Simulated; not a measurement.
According to DFT-PBEsol with PAW potentials, YNbN$_{3}$ in the cubic perovskite structure (Pm-3m) relaxes to a = 4.011 Å. Y has 12 nearest neighbours from 2.84 Å (cuboctahedral); Nb has 6 nearest neighbours from 2.01 Å (octahedral). Its formation energy from the elements is -821 meV/atom, with no fitted shifts.

Electronic character: metallic (no gap). Gap from PBEsol with spin–orbit coupling: none (metallic). The magnetic state found is non-magnetic (starting moments vanished).

The bulk modulus is 207 GPa. The relaxed-ion elastic constants in GPa are C11 = 432, C12 = 99.0, C44 = 55.3. The elastic constants imply a Debye temperature near 554 K. The highest mode at Γ lies at 694 cm⁻¹.

The start of the workflow was typed in or built on a structure type; neither database checked (COD, Materials Project) lists it. Its standing as an ambient phase is unchecked. Symmetry was held in the PBEsol relaxation. At this level the phase is dynamically unstable (imaginary phonons). The workflow began spin-polarised and lost its moments. As this level gives no gap, shear constants depend on the k-mesh and smearing (Fermi–Dirac, 0.1 eV here). As this level gives no gap, phonon frequencies hold no LO–TO term and depend on the k-mesh and smearing (Fermi–Dirac, 0.1 eV here). The references are the lowest solids computed at this level, not always the standard phases (solids in place of the gases). Scalar-relativistic: spin–orbit coupling is off unless named, which matters more the heavier the elements.

Potentials: the later of the program's two PAW sets.
